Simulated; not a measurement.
A run. Input:

Input:
```yaml
crystal:
  lattice:
    - [-2.115, 2.115, 2.115]
    - [2.115, -2.115, 2.115]
    - [2.115, 2.115, -2.115]
  atoms:
    - { symbol: Na, position: [0.0, 0.0, 0.0] }
kpoints:
  mp_grid: { grid: [11, 11, 11] }
basis: { xc_grid: 2 }
hamiltonian:
  xc: pbe
  pseudopotentials: { kind: paw }
scf:
  occupations: { method: gaussian, width: 0.1 }
relax:
  f_tol: 0.02
  max_steps: 150
  cell: {}
output: { eigenvalues: true }
```

Output (shortened):

```
Pseudopotential: Na, paw, valence charge 9
Functional definition: PBE
Crystal: 1 atoms, lattice volume = 37.843 Å³
Basis set: ecut = 420 eV, 683 PW (Γ), exchange–correlation on 50×50×50 points (8 copies of the dense FFT grid, shifted against one another)
Bands: 9, of which v1, the nominal top of the filled ones, is band 5 counted from 1 (4 counted from 0)
Symmetry: 48 space group operations
Space group: Im-3m (ITA 229), of the structure as read, at distance tolerance 3.4e-5 Å
k-points: 56 of 1331
SCF iter   1: F=—  HF=-1486.419450 eV  |F-HF|=—  |Δ(HF+E_count)|=         —  Δρ=4.77e-4  dr2=4.20e-5  ethr=1.77e-3  ⟨swp⟩=4.9  Hψ=3198  notcnv=0
preconditioner: auto → none
SCF iter   2: F=—  HF=-1486.419324 eV  |F-HF|=—  |Δ(HF+E_count)|=   1.26e-4  Δρ=1.54e-4  dr2=4.54e-6  ethr=4.67e-7  ⟨swp⟩=2.1  Hψ=1216  notcnv=0
SCF iter   3: F=—  HF=-1486.419340 eV  |F-HF|=—  |Δ(HF+E_count)|=   1.63e-5  Δρ=5.10e-5  dr2=6.71e-7  ethr=5.05e-8  ⟨swp⟩=2.0  Hψ=677  notcnv=0
iter 4 did not close the SCF: its close was put off for the readings that it lacked (scf_convergence_deferred on its scf_iter line)
SCF iter   4: F=-1486.419345 eV  HF=-1486.419345 eV  |F-HF|=8.11e-8  |Δ(HF+E_count)|=   4.85e-6  Δρ=1.92e-5  dr2=5.40e-8  ethr=7.45e-9  ⟨swp⟩=2.0  Hψ=739  notcnv=0
iter 5 did not close the SCF: its close was put off for the readings that it lacked (scf_convergence_deferred on its scf_iter line)
SCF iter   5: F=-1486.419345 eV  HF=-1486.419345 eV  |F-HF|=3.35e-9  |Δ(HF+E_count)|=   4.34e-8  Δρ=4.03e-6  dr2=2.22e-9  ethr=6.00e-10  ⟨swp⟩=2.0  Hψ=708  notcnv=0
SCF iter   6: F=-1486.419345 eV  HF=-1486.419345 eV  |F-HF|=1.14e-11  |Δ(HF+E_count)|=   1.94e-9  Δρ=2.50e-7  dr2=9.19e-12  ethr=2.47e-11  ⟨swp⟩=2.6  Hψ=1719  notcnv=0
SCF 1 converged in 6 iterations: F = -1486.419345 eV  dr2 = 9.19e-12
relax step   1: F+E_penalty+E_count = -1486.41934503 eV  Δ(F+E_penalty+E_count) = +0.000e0 eV  max|allowed force component| = 0.000e0 eV/Å  Δτ_max = 0.0000 Å  P = -0.186 GPa  Ω = 37.843 Å³  (6 SCF iters, dr2 threshold 1.00e-7 eV, accepted)
Crystal: 1 atoms, lattice volume = 37.674 Å³
iter 1 solved again at ethr=5.14e-9 eV; its pass at ethr=3.10e-3 eV (dr2=4.63e-7 eV) is discarded
SCF iter   1: F=—  HF=-1486.419526 eV  |F-HF|=—  |Δ(HF+E_count)|=         —  Δρ=1.58e-5  dr2=1.68e-7  ethr=5.14e-9  ⟨swp⟩=3.4  Hψ=5009  notcnv=0
preconditioner: auto → none
SCF iter   2: F=-1486.419527 eV  HF=-1486.419527 eV  |F-HF|=2.26e-10  |Δ(HF+E_count)|=   1.04e-6  Δρ=7.21e-6  dr2=2.83e-8  ethr=9.60e-10  ⟨swp⟩=2.2  Hψ=1685  notcnv=0
SCF 2 converged in 2 iterations: F = -1486.419527 eV  dr2 = 2.83e-8
relax step   2: F+E_penalty+E_count = -1486.41952655 eV  Δ(F+E_penalty+E_count) = -1.815e-4 eV  max|allowed force component| = 0.000e0 eV/Å  Δτ_max = 0.0000 Å  P = -0.154 GPa  Ω = 37.674 Å³  energy of the carried Pulay correction = +1.840e-6 eV  (2 SCF iters, …
Crystal: 1 atoms, lattice volume = 36.877 Å³
iter 1 solved again at ethr=6.03e-8 eV; its pass at ethr=3.10e-3 eV (dr2=5.43e-6 eV) is discarded
SCF iter   1: F=—  HF=-1486.419913 eV  |F-HF|=—  |Δ(HF+E_count)|=         —  Δρ=8.36e-5  dr2=4.66e-6  ethr=6.03e-8  ⟨swp⟩=3.2  Hψ=5093  notcnv=0
preconditioner: auto → none
SCF iter   2: F=—  HF=-1486.419912 eV  |F-HF|=—  |Δ(HF+E_count)|=   1.56e-6  Δρ=3.91e-5  dr2=8.05e-7  ethr=5.17e-8  ⟨swp⟩=2.0  Hψ=694  notcnv=0
SCF iter   3: F=-1486.419912 eV  HF=-1486.419912 eV  |F-HF|=7.20e-9  |Δ(HF+E_count)|=   1.01e-8  Δρ=6.49e-6  dr2=2.45e-8  ethr=6.59e-10  ⟨swp⟩=3.0  Hψ=1696  notcnv=0
SCF 3 converged in 3 iterations: F = -1486.419912 eV  dr2 = 2.45e-8
relax step   3: F+E_penalty+E_count = -1486.41991167 eV  Δ(F+E_penalty+E_count) = -3.851e-4 eV  max|allowed force component| = 0.000e0 eV/Å  Δτ_max = 0.0000 Å  P = +0.005 GPa  Ω = 36.877 Å³  energy of the carried Pulay correction = +1.061e-5 eV  (3 SCF iters, …
Crystal: 1 atoms, lattice volume = 36.877 Å³
iter 1 solved again at ethr=3.53e-8 eV; its pass at ethr=3.10e-3 eV (dr2=3.18e-6 eV) is discarded
SCF iter   1: F=—  HF=-1486.419897 eV  |F-HF|=—  |Δ(HF+E_count)|=         —  Δρ=1.11e-5  dr2=2.65e-8  ethr=3.53e-8  ⟨swp⟩=3.6  Hψ=4675  notcnv=0
preconditioner: auto → none
SCF iter   2: F=—  HF=-1486.419896 eV  |F-HF|=—  |Δ(HF+E_count)|=   2.09e-7  Δρ=5.91e-6  dr2=5.84e-9  ethr=2.95e-10  ⟨swp⟩=1.5  Hψ=582  notcnv=0
SCF iter   3: F=—  HF=-1486.419896 eV  |F-HF|=—  |Δ(HF+E_count)|=   2.81e-9  Δρ=7.65e-7  dr2=1.16e-10  ethr=6.48e-11  ⟨swp⟩=1.6  Hψ=608  notcnv=0
SCF iter   4: F=-1486.419896 eV  HF=-1486.419896 eV  |F-HF|=1.14e-12  |Δ(HF+E_count)|=  8.89e-11  Δρ=4.52e-8  dr2=1.62e-13  ethr=1.00e-12  ⟨swp⟩=5.7  Hψ=2207  notcnv=0
SCF 4 converged in 4 iterations: F = -1486.419896 eV  dr2 = 1.62e-13
relax step   4: F+E_penalty+E_count = -1486.41989647 eV  Δ(F+E_penalty+E_count) = +1.520e-5 eV  max|allowed force component| = 0.000e0 eV/Å  Δτ_max = 0.0000 Å  P = +0.007 GPa  Ω = 36.877 Å³  stress off target by 6.85e-3 GPa  SCF on the basis re-selected at …
basis re-selected at this cell: Δ(F+E_penalty+E_count) = +1.520e-5 eV, ΔP = +0.001 GPa vs the last step
SCF converged after 4 iterations
Stability not checked: this state was not tested for a lower state beside it, because too few of the mixer's solves of this state at the end of the SCF gave a …
Free energy (F): -1486.419896 eV
Harris-Foulkes:  -1486.419896 eV  (|F-HF|=1.14e-12)
Internal energy: -1486.418157 eV  (E = F + TS)
E sigma→0 (E₀):  -1486.419027 eV
Entropy (-TS):   -0.001740 eV (-1.740 meV/atom)
Fermi energy:    1.785984 eV
--- Per-component energies (eV) ---
  E_band       = -240.890826
  E_kinetic    = 120.170671
  E_local      = -1441.224484  (includes V_loc(G=0)·N_el)
  E_nonlocal   = 115.110517
  E_hartree    = 527.128178
  E_xc         = -38.359463
  E_vxc        = -49.286919  (∫ρ·V_xc dr)
  E_paw        = -263.163060  (= ΣΔE_a)
  E_vpaw       = -39.916940  (= ΣTr[D̂ρ^β])
  E_aug_tail   = -0.000031  (compensation charges beyond the density's cutoff)
  E_ewald      = -506.080485
  E_smearing   = -0.001740  (= −TS)
  E_closure    = 0.000000  (closes the sum)
  Σ components = -1486.419896   (vs F -1486.419896, Δ=0.00e0)
  [band-id]    e_kinetic+e_local+e_nonlocal+2·e_hartree+e_vxc+e_vpaw+e_augmentation_tail = -240.890830   (vs E_band -240.890826, Δ=-3.77e-6)
--- Forces (eV/Å), atoms counted from 1 ---
  atom   1  Na     0.00000000     0.00000000     0.00000000
  max |Σ_I F_I| component: 0.0 eV/Å
--- Stress (GPa, compression-positive) ---
        0.006847       0.000000       0.000000
        0.000000       0.006847       0.000000
        0.000000       0.000000       0.006847
  P = ⅓ Tr σ = 0.0068 GPa (0.068 kbar)
--- Band table (eV; the first three rows and the last of 56) ---
  k-point 0: bands = ["-51.2311", "-23.1349", "-23.1349", "-23.1349", "-1.5232", "13.5272", "13.5272", "13.5272", "14.5307"]
  k-point 1: bands = ["-51.2310", "-23.1378", "-23.1359", "-23.1349", "-1.3774", "11.8252", "12.7118", "13.0148", "13.5636"]
  k-point 2: bands = ["-51.2305", "-23.1456", "-23.1385", "-23.1349", "-0.9422", "9.4594", "11.6708", "12.2449", "12.5751"]
  k-point 55: bands = ["-51.2275", "-23.1611", "-23.1606", "-23.1606", "5.2612", "6.3620", "6.7354", "6.7354", "7.5413"]
--- Relaxed structure (3 steps of the walk, 3 accepted, 1 SCFs on fresh bases) ---
  F+E_penalty+E_count = -1486.41989647 eV   max|allowed force component| = 0.000e0 eV/Å   (the final SCF, on the basis selected at the relaxed cell)
  cell:  # Å, volume = 36.8775 Å³
    - [-2.0968489759741518, 2.0968489759741518, 2.0968489759741518]
    - [2.0968489759741518, -2.0968489759741518, 2.0968489759741518]
    - [2.0968489759741518, 2.0968489759741518, -2.0968489759741518]
  atoms:
    - { symbol: Na, position: [0.0, 0.0, 0.0] }
```

Cost: very roughly 4 core-seconds on shared cores.

The PBE relaxation kept the symmetry of its start.

Potentials: the later of the program's two PAW sets.

The program is a plane-wave DFT code.
